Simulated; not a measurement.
A starting guess for SiNi:

```yaml
crystal:
  lattice:
    - [0.00000, 2.47579, 2.47579]
    - [2.47579, 0.00000, 2.47579]
    - [2.47579, 2.47579, 0.00000]
  atoms:
    - { symbol: Si, position: [0.00000, 0.00000, 0.00000] }
    - { symbol: Ni, position: [0.50000, 0.50000, 0.50000], spin: 2.0 }
```

Question: What pressure does PBE in a plane-wave PAW code find here?

Answer: -13.5 GPa.

Question: Cell and atoms are relaxed under the start's symmetry. What changes?

Answer: The volume shrinks by 12.1 % and the energy changes by -86 meV/atom; space group Fm-3m. Structure at the end of this first relaxation, on a coarse k-mesh:
```yaml
crystal:
  lattice:
    - [0.00000, 2.37183, 2.37183]
    - [2.37183, 0.00000, 2.37183]
    - [2.37183, 2.37183, 0.00000]
  atoms:
    - { symbol: Si, position: [0.00000, 0.00000, 0.00000] }
    - { symbol: Ni, position: [0.50000, 0.50000, 0.50000] }
```

A made-up cell: these elements were put on the sites of a structure type; neither database checked (COD, Materials Project) lists it. It is not the phase usual at ambient conditions (space group No. 62). Symmetry was held in the PBE relaxation; its stability against distortions is not shown here. The workflow began spin-polarised and lost its moments.

Potentials: the later of the program's two PAW sets.
